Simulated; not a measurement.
Ba2HfO4:
```xyz
7
Lattice="-2.0734 2.0734 6.6670 2.0734 -2.0734 6.6670 2.0734 2.0734 -6.6670" Properties=species:S:1:pos:R:3 pbc="T T T"
Ba     0.0000     0.0000     4.7021
Ba     0.0000     0.0000     8.6320
Hf     0.0000     0.0000     0.0000
O      0.0000     2.0734     0.0000
O      2.0734     0.0000     0.0000
O      0.0000     0.0000     2.0986
O      0.0000     0.0000    11.2355
```

Relaxed with PBEsol. Special points in fractions of this cell's reciprocal vectors: Γ (0.000, 0.000, 0.000); X (0.000, 0.000, 0.500); P (0.250, 0.250, 0.250); N (0.000, 0.500, 0.000); M (0.500, 0.500, -0.500); S (0.274, 0.726, -0.274); S0 (-0.274, 0.274, 0.274); R (-0.048, 0.048, 0.500); G (0.500, 0.500, -0.048).

Task: List the band energies nearest the valence-band maximum at these points for plane-wave PAW PBEsol.

Result: In eV from the valence-band maximum; about four levels below and three above (degenerate sets whole), none deeper than 8.9 eV; points with the same levels are listed once.

```json
[
 {"k": "Γ", "below": "-0.95 -0.95 -0.29 -0.29 -0.15", "above": "3.39 4.06 4.06"},
 {"k": "X", "below": "-0.53 -0.53 -0.52 -0.49 -0.19", "above": "4.42 4.94 6.11"},
 {"k": "P", "below": "-0.54 -0.54 -0.53 -0.49 -0.33 -0.33", "above": "4.67 4.67 6.09"},
 {"k": "N", "below": "-1.38 -0.68 -0.38 -0.26", "above": "4.96 5.25 5.66"},
 {"k": "M", "below": "-1.06 -1.06 -0.48 -0.22 -0.22", "above": "3.36 3.42 5.00 5.00"},
 {"k": "S", "below": "-1.40 -0.66 -0.48 -0.29", "above": "5.02 5.31 5.62"},
 {"k": "R", "below": "-0.56 -0.52 -0.46 -0.19", "above": "4.46 4.94 6.19"}
]
```

Space group I4/mmm. The workflow started from a Materials Project entry (that database holds measured and hypothetical structures alike); the Crystallography Open Database copy checked does not list it. Whether it is the stable phase at ambient conditions was not checked. Symmetry was held in the PBEsol relaxation; its stability against distortions is not shown here. The run is not spin-polarised. Spin–orbit coupling is left out wherever it is not named.

Potentials: the later of the program's two PAW sets.
